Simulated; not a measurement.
A generated cell, not matched to a known phase here, of MoW3: P2/m (No. 10), mP4; a = 2.723 Å, b = 4.455 Å, c = 5.223 Å, α = γ = 90.00°, β = 100.01°; W 2m (0.252, 0.000, 0.250); W 1f (0.000, 0.500, 0.500); Mo 1e (0.500, 0.500, 0.000). Calculation: PBEsol (plane waves to 420 eV, PAW, scalar-relativistic). Element references, the lowest calculated here: W (Im-3m), Mo (Im-3m).

Q: Predict the formation energy of this P2/m form of MoW3 from the elements from PBEsol.

A: Very slightly negative, less than 0.01 eV/atom below the elements.

A lower structure of this composition may exist.

Static energies, no anion corrections, no zero-point energy. Values are rounded to 0.01 eV/atom. Not shown to be the ambient phase of their composition (a lower form may be missing, and a cell relaxed within its start's symmetry can be a saddle point): MoW3 (P2/m). Spin-orbit coupling is missing from these energies, which matters for elements this heavy. The compounds carry no spin polarisation.
